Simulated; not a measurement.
HfGeSe:
```
CELL_PARAMETERS angstrom
      3.70366     0.00000     0.00000
      0.00000     3.70366     0.00000
      0.00000     0.00000     8.23769
ATOMIC_POSITIONS crystal
  Se 0.00000 0.50000 0.62145
  Se 0.50000 0.00000 0.37855
  Ge 0.00000 0.00000 0.00000
  Ge 0.50000 0.50000 0.00000
  Hf 0.00000 0.50000 0.26030
  Hf 0.50000 0.00000 0.73970
```

Relaxed with r²SCAN.

Problem. Map the valence electron density (e/Å³), cut off at 3 on the plane through (0.000, 0.500, 0.621) spanned by u = [1, 0, 0] and v = [0, 0, 1] in lattice vectors, from the unnamed program at the r²SCAN level (PAW).

Solution. x is the fraction of u, y of v (the angle between them is 90°; rows are the nearest grid lines); atoms in the plane: Se at (0.00, 0.00), Ge at (0.50, 0.38), Hf at (0.00, 0.64).
```
y \ x   0.000  0.105  0.158  0.263  0.368  0.474  0.526  0.632  0.737  0.842  0.895   1.00
------  -----  -----  -----  -----  -----  -----  -----  -----  -----  -----  -----  -----
1.00     3.00   3.00   3.00  0.603  0.215  0.105  0.105  0.215  0.603   3.00   3.00   3.00
0.925    2.81   1.44  0.835  0.328  0.118  0.059  0.059  0.118  0.328  0.835   1.44   2.81
0.850   0.377  0.304  0.236  0.122  0.066  0.051  0.051  0.066  0.122  0.236  0.304  0.377
0.775   0.347  0.254  0.187  0.112  0.092  0.091  0.091  0.092  0.112  0.187  0.254  0.347
0.700    3.00   3.00   2.88  0.373  0.136  0.120  0.120  0.136  0.373   2.88   3.00   3.00
0.625    3.00   3.00   3.00  0.725  0.157  0.128  0.128  0.157  0.725   3.00   3.00   3.00
0.550    3.00   1.98   1.03  0.315  0.234  0.228  0.228  0.234  0.315   1.03   1.98   3.00
0.450   0.169  0.204  0.248  0.417  0.908   2.21   2.21  0.908  0.417  0.248  0.204  0.169
0.375   0.122  0.162  0.219  0.534   3.00   3.00   3.00   3.00  0.534  0.219  0.162  0.122
0.300   0.068  0.092  0.129  0.290  0.713   1.55   1.55  0.713  0.290  0.129  0.092  0.068
0.225   0.056  0.066  0.079  0.134  0.219  0.284  0.284  0.219  0.134  0.079  0.066  0.056
0.150   0.243  0.220  0.197  0.154  0.137  0.137  0.137  0.137  0.154  0.197  0.220  0.243
0.0750   2.67   1.39  0.849  0.414  0.196  0.124  0.124  0.196  0.414  0.849   1.39   2.67
0.000    3.00   3.00   3.00  0.603  0.215  0.105  0.105  0.215  0.603   3.00   3.00   3.00
```

The density is the valence pseudo-density with augmentation charge, so density and ELF within about 1 Å of a nucleus are not all-electron values.

Space group P4/nmm. The workflow started from an entry of the Crystallography Open Database (COD). Its standing as an ambient phase is unchecked. The cell keeps a stress of up to 0.3 GPa. The cell was relaxed with r²SCAN under the symmetry of its start; whether a distortion lowers the energy is not shown. The run is not spin-polarised. Scalar-relativistic: spin–orbit coupling is off unless named, which matters more the heavier the elements.

Potentials: the later of the program's two PAW sets.
